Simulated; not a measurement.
W2CO2:
```xyz
5
Lattice="3.1097 0.0000 0.0000 -1.5549 2.6931 0.0000 0.0000 0.0000 35.0000" Properties=species:S:1:pos:R:3 pbc="T T F"
O      0.0000     1.7954    15.2572
W      1.5549     0.8977    16.3937
C      0.0000     0.0000    17.5000
W      0.0000     1.7954    18.6063
O      1.5549     0.8977    19.7428
```
The layer is periodic in x and y and isolated along z.

Relaxed with PBE.

**Question.** All from the unnamed program at the PBE level (PAW), unless another level is named. Give the electronic character.

**Answer.** metallic.

**Question.** Predict the gap with spin–orbit coupling.

**Answer.** none.

**Question.** Next, the work function?

**Answer.** 5.87 eV.

Space group P-3m1 (M2XT2 MXene (fcc sites)-type). The layer was typed in or built on a layer type; whether it exists free-standing was not checked. Oxygen sits here above the tungsten of the far side; the other hollow site, above carbon, was not compared, and may be lower in energy and differ in electronic character, so these answers hold for this arrangement only. The PBE relaxation kept the symmetry of its start; whether a distortion lowers the energy is not shown. No spin polarisation was allowed. No Hubbard U is applied. Spin–orbit coupling is left out wherever it is not named.

Potentials: the later of the program's two PAW sets.
